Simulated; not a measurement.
AlAs (zinc blende, F-43m) under volume change, the unnamed program at the PBE level (PAW), scaled uniformly.

| V (Å³/atom) | E − E(relaxed) (meV/atom) | P (GPa) | gap on the k-mesh (eV) |
|---|---|---|---|
| 21.378 | … | … | … |
| 22.083 | … | … | … |
| 22.788 | 4.7 | 2.19 | 1.45 |
| 23.493 | 0.0 | 0.00 | 1.50 |
| 24.198 | 4.2 | -1.86 | 1.55 |
| 24.902 | 16.0 | -3.45 | 1.34 |
| 25.607 | 34.2 | -4.80 | 1.13 |

Problem. Complete the blanks.

Solution. 
- 22.083, E − E(relaxed) (meV/atom): 19.8
- 22.083, P (GPa): 4.75
- 22.083, gap on the k-mesh (eV): 1.40
- 21.378, E − E(relaxed) (meV/atom): 47.1
- 21.378, P (GPa): 7.76
- 21.378, gap on the k-mesh (eV): 1.34

Problem. What does a third-order Birch–Murnaghan fit give for V₀, B₀ and B′?

Solution. V₀ = 23.49 Å³/atom, B₀ = 67.1 GPa, B′ = 4.3.

Symmetry was held in the PBE relaxation. Spin–orbit coupling is left out wherever it is not named.

Potentials: the earlier of the program's two PAW sets.
